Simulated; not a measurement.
Geometry optimisation: input, command and trajectory.

```yaml
crystal:
  lattice:
    - [3.4173503941, -3.4260917838, 0.0]
    - [3.4173503941, 3.4260917838, 0.0]
    - [0.0, 0.0, 7.2287829432]
  atoms:
    - { symbol: Cs, position: [0.25, 0.25, 0.0] }
    - { symbol: Cs, position: [0.75, 0.75, 0.0] }
    - { symbol: Au, position: [0.25, 0.75, 0.2233526885] }
    - { symbol: Au, position: [0.75, 0.25, 0.7766473115] }
basis:
  ecutwfc: 420
kpoints:
  mp_grid: { grid: [4, 4, 4] }
hamiltonian:
  xc: pbe
scf:
  occupations: { method: gaussian, width: 0.1 }
  lower_state_search: "off"
output:
  forces: true
  stress: true
  eigenvalues: true
relax:
  adjacent_minimum: "off"
  f_tol: 0.04
  max_steps: 70
  cell: { stress_tol: 0.4 }
```

```bash
dft run input.yaml --threads 1 --pin off --max-ram 2560MiB --backend cpu --events-out ev --progress --plain --runs-dir out
```

Method: DFT PBE, scalar-relativistic, plane waves, PAW.

Of 21 frames 10 are shown, positions in Å and forces in eV/Å; the SCF threshold varies from step to step. Steps run on the plane waves of an earlier cell, with a Pulay correction in the pressure. The basis is chosen afresh for the last frame, the zero of the energies, and at times for earlier ones too; energy and pressure step there, also at an unchanged geometry. Here that happened at step 18 (-20 meV/atom, 0.9 GPa); the frames before carry an error of that size.

```xyz
4
Lattice="3.4173 -3.4261 0.0000 3.4173 3.4261 0.0000 0.0000 0.0000 7.2288" Properties=species:S:1:pos:R:3:forces:R:3 pbc="T T T" step=1 free_energy_over_end_meV_per_atom=1107.41 pressure_GPa=12.87
Cs    1.7087    0.0000    0.0000    0.0000    0.0000    0.0000
Cs    5.1260    0.0000    0.0000    0.0000    0.0000    0.0000
Au    3.4173    1.7130    1.6146    0.0000    0.0000    2.9445
Au    3.4173   -1.7130    5.6142    0.0000    0.0000   -2.9445
4
Lattice="3.7079 -3.7154 0.0000 3.7079 3.7154 0.0000 0.0000 0.0000 7.4792" Properties=species:S:1:pos:R:3:forces:R:3 pbc="T T T" step=3 free_energy_over_end_meV_per_atom=430.10 pressure_GPa=3.20
Cs    1.8539    0.0000    0.0000    0.0000    0.0000    0.0000
Cs    5.5618    0.0000    0.0000    0.0000    0.0000    0.0000
Au    3.7079    1.8577    1.9741    0.0000    0.0000    0.4905
Au    3.7079   -1.8577    5.5051    0.0000    0.0000   -0.4905
4
Lattice="4.0440 -4.0549 0.0000 4.0440 4.0549 0.0000 0.0000 0.0000 7.1850" Properties=species:S:1:pos:R:3:forces:R:3 pbc="T T T" step=5 free_energy_over_end_meV_per_atom=280.75 pressure_GPa=0.86
Cs    2.0220    0.0000    0.0000    0.0000    0.0000    0.0000
Cs    6.0660    0.0000    0.0000    0.0000    0.0000    0.0000
Au    4.0440    2.0275    1.8158    0.0000    0.0000    0.1961
Au    4.0440   -2.0275    5.3693    0.0000    0.0000   -0.1961
4
Lattice="4.1920 -4.2017 0.0000 4.1920 4.2017 0.0000 0.0000 0.0000 6.1230" Properties=species:S:1:pos:R:3:forces:R:3 pbc="T T T" step=8 free_energy_over_end_meV_per_atom=227.65 pressure_GPa=-0.53
Cs    2.0960    0.0000    0.0000    0.0000    0.0000    0.0000
Cs    6.2880    0.0000    0.0000    0.0000    0.0000    0.0000
Au    4.1920    2.1008    1.7825    0.0000    0.0000    0.1501
Au    4.1920   -2.1008    4.3405    0.0000    0.0000   -0.1501
4
Lattice="4.1810 -4.1902 0.0000 4.1810 4.1902 0.0000 0.0000 0.0000 5.4176" Properties=species:S:1:pos:R:3:forces:R:3 pbc="T T T" step=10 free_energy_over_end_meV_per_atom=173.84 pressure_GPa=-0.43
Cs    2.0905    0.0000    0.0000    0.0000    0.0000    0.0000
Cs    6.2715    0.0000    0.0000    0.0000    0.0000    0.0000
Au    4.1810    2.0951    1.7848    0.0000    0.0000    0.3008
Au    4.1810   -2.0951    3.6329    0.0000    0.0000   -0.3008
4
Lattice="4.1606 -4.1691 0.0000 4.1606 4.1691 0.0000 0.0000 0.0000 4.8101" Properties=species:S:1:pos:R:3:forces:R:3 pbc="T T T" step=12 free_energy_over_end_meV_per_atom=110.40 pressure_GPa=-0.09
Cs    2.0803    0.0000    0.0000    0.0000    0.0000    0.0000
Cs    6.2408    0.0000    0.0000    0.0000    0.0000    0.0000
Au    4.1606    2.0845    1.8106    0.0000    0.0000    0.4181
Au    4.1606   -2.0845    2.9995    0.0000    0.0000   -0.4181
4
Lattice="4.1233 -4.1317 0.0000 4.1233 4.1317 0.0000 0.0000 0.0000 4.6660" Properties=species:S:1:pos:R:3:forces:R:3 pbc="T T T" step=14 free_energy_over_end_meV_per_atom=63.46 pressure_GPa=-0.11
Cs    2.0616    0.0000    0.0000    0.0000    0.0000    0.0000
Cs    6.1849    0.0000    0.0000    0.0000    0.0000    0.0000
Au    4.1233    2.0658    2.0095    0.0000    0.0000    0.2689
Au    4.1233   -2.0658    2.6565    0.0000    0.0000   -0.2689
4
Lattice="4.0996 -4.1071 0.0000 4.0996 4.1071 0.0000 0.0000 0.0000 4.5746" Properties=species:S:1:pos:R:3:forces:R:3 pbc="T T T" step=17 free_energy_over_end_meV_per_atom=40.67 pressure_GPa=0.04
Cs    2.0498    0.0000    0.0000    0.0000    0.0000    0.0000
Cs    6.1494    0.0000    0.0000    0.0000    0.0000    0.0000
Au    4.0996    2.0536    2.2715    0.0000    0.0000    0.0135
Au    4.0996   -2.0536    2.3031    0.0000    0.0000   -0.0135
4
Lattice="4.2337 -4.2448 0.0000 4.2337 4.2448 0.0000 0.0000 0.0000 4.4168" Properties=species:S:1:pos:R:3:forces:R:3 pbc="T T T" step=19 free_energy_over_end_meV_per_atom=5.30 pressure_GPa=0.61
Cs    2.1169    0.0000    0.0000    0.0000    0.0000    0.0000
Cs    6.3506    0.0000    0.0000    0.0000    0.0000    0.0000
Au    4.2337    2.1224    2.2045    0.0000    0.0000    0.0032
Au    4.2337   -2.1224    2.2124    0.0000    0.0000   -0.0032
4
Lattice="4.3757 -4.3713 0.0000 4.3757 4.3713 0.0000 0.0000 0.0000 4.3627" Properties=species:S:1:pos:R:3:forces:R:3 pbc="T T T" step=21 free_energy_over_end_meV_per_atom=0.00 pressure_GPa=0.04
Cs    2.1879    0.0000    0.0000    0.0000    0.0000    0.0000
Cs    6.5636    0.0000    0.0000    0.0000    0.0000    0.0000
Au    4.3757    2.1856    2.1799    0.0000    0.0000    0.0009
Au    4.3757   -2.1856    2.1828    0.0000    0.0000   -0.0009
```

The start is a random arrangement. At the end the space group is Pm-3m (tolerance 0.05 Å).

It took 3.5 min on 1 thread of Arm Neoverse V1, on a shared host, peak memory 0.46 GiB.

The k mesh is coarse. Spin–orbit coupling is left out, which can shift energies with elements as heavy as these.